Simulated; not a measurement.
In r²SCAN+D4 (plane waves, PAW), BN in the hexagonal phase (P6_3/mmc; B on 4f, N on 4f) relaxes to a = 2.498 Å, c = 13.743 Å. B has 3 nearest neighbours from 1.44 Å (trigonal planar); N has 3 nearest neighbours from 1.44 Å (trigonal planar). Its formation energy from the elements is -133 kJ/mol of atoms, with no fitted shifts.

It is gapped at this level: 4.37 eV (indirect). The valence maximum lies on the K–Γ line, 5 % of the way from K and the conduction minimum at M (3 equivalent valleys). HSE06 on the same cell gives 5.12 eV. The electron mass is 0.24, 0.83, 2.5 mₑ (principal values). The hole mass is 0.63, 3.0, 5.1 mₑ (principal values).

The bulk modulus is 29.1 GPa. Perturbation theory gives ε∞ = 4.32 (xx = yy), 2.46 (zz). Born charges are B +2.04, N -2.04 e. The phonon dispersion is unstable, down to 34i cm⁻¹. Without the LO–TO term the highest mode at Γ lies at 41.22 THz. Bader charges are B +2.30, N -2.30 e.

A made-up cell: these elements were put on the sites of a structure type. Its sites differ from those of the usual phase in this space group: another stacking or structure type. The cell was relaxed with r²SCAN+D4 under the symmetry of its start; phonons on a q-mesh show weakly imaginary modes. The volume moved by 56 % from the start of the relaxation. The references are the lowest solids computed at this level, not always the standard phases (solids in place of the gases).

Potentials: the later of the program's two PAW sets.
